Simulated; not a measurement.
BeTe: computed property card

BeTe:
```
CELL_PARAMETERS angstrom
      0.00000     2.68525     2.68525
      2.68525     0.00000     2.68525
      2.68525     2.68525     0.00000
ATOMIC_POSITIONS crystal
  Te 0.00000 0.00000 0.00000
  Be 0.50000 0.50000 0.50000
```

Space group Fm-3m (No. 225), rock salt; conventional cell a = b = c = 5.3705 Å, α = β = γ = 90.00°.

Method: r²SCAN (plane waves, PAW). Geometry: relaxed at this level of theory. Other levels are named where they apply.

**Cell and energy**

* **Volume per atom**: 19.36 Å³
* **Density**: 5.86 g/cm³
* **Formation energy from the elements (no fitted shifts)**: 0.12 eV/atom

**Electronic structure**

- Electronic character: metallic (no gap)
- Density of states at the Fermi level: 0.28 states/eV per atom (mean over ±0.08 eV)

**Mechanics**

Bulk modulus (Birch–Murnaghan fit): 679 kbar
Pressure derivative B′: 4.0
Elastic constants (relaxed ions, GPa): C11 = 111, C12 = 46.2, C44 = 48.4
Mechanical stability: stable (all eigenvalues of C positive)
Hill bulk and shear moduli: 67.8 and 41.2 GPa
Young's modulus: 103 GPa
Poisson's ratio: 0.25
Debye temperature from the elastic constants: 326 K

A made-up cell: these elements were put on the sites of a structure type; neither database checked (COD, Materials Project) lists it. COD files the formula under space group No. 216, so this cell is another polymorph or a model. Whether it is the stable phase at ambient conditions was not checked. The cell was relaxed with r²SCAN under the symmetry of its start; its stability against distortions is not shown here. As this level gives no gap, shear constants depend on the k-mesh and smearing (Fermi–Dirac, 0.1 eV here). The references are the lowest solids computed at this level, not always the standard phases. Scalar-relativistic: spin–orbit coupling is off unless named, which matters more the heavier the elements.

Potentials: the later of the program's two PAW sets.
